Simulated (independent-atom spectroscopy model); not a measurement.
Microprobe k-ratios of AlNi₂

Material: AlNi₂, density 7.147 g/cm³ (from a DFT-relaxed cell). Simulated microprobe data: single-scattering Monte Carlo (8000 tracks, Dirac elastic cross sections, Joy-Luo stopping), k-ratios against notional pure-element standards, absorption on the way out, no fluorescence or Coster-Kronig feeding. H to Be give no line.

Beam 20 keV at normal incidence, take-off angle 40°.

| line | mass share (%) | k-ratio | k / mass fraction | escaping fraction | mean depth (nm) |
| --- | --- | --- | --- | --- | --- |
| Al Kα | 18.7 | 0.0724 | 0.39 | 0.30 | 400 |
| Ni Kα | 81.3 | 0.796 | 0.98 | 0.98 | 300 |

Run: 0.69 s of CPU time on 1 thread of Intel(R) Xeon(R) Processor @ 2.60GHz (shared host), peak memory 0.87 GiB. The time includes the standards where they had not yet been cached.
